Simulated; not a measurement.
Ti4CN3 in space group R-3m (No. 166; Pearson symbol hR8), PBE in a plane-wave PAW code, all energies at zero smearing, with the estimated change up to a 700 eV cutoff added, with one set of potentials and settings (totals compare only within such a set). Cell of 8 atoms (4 Ti, 1 C, 3 N): -11413.756 eV.

| element | reference phase | E (eV/atom) |
|---|---|---|
| Ti | P6/mmm, 3 atoms in the cell | -2499.6739 |
| C | P6_3/mmc, 4 atoms in the cell | -250.9479 |
| N | Pa-3, 8 atoms in the cell | -384.0325 |

Formation energy per atom, worked out: (-11413.756 − 4×(-2499.6739) − 1×(-250.9479) − 3×(-384.0325))/8 = -1.502 eV/atom (-145 kJ per mol of atoms), at 0 K, without zero-point energy or fitted corrections.

The workflow started from a Materials Project entry (that database holds measured and hypothetical structures alike); the Crystallography Open Database copy checked does not list it. Whether it is the stable phase at ambient conditions was not checked. Symmetry was held in the PBE relaxation; whether a distortion lowers the energy is not shown. No spin polarisation was allowed. The references are the lowest solids computed at this level, not always the standard phases (solids in place of the gases).

Potentials: the later of the program's two PAW sets.
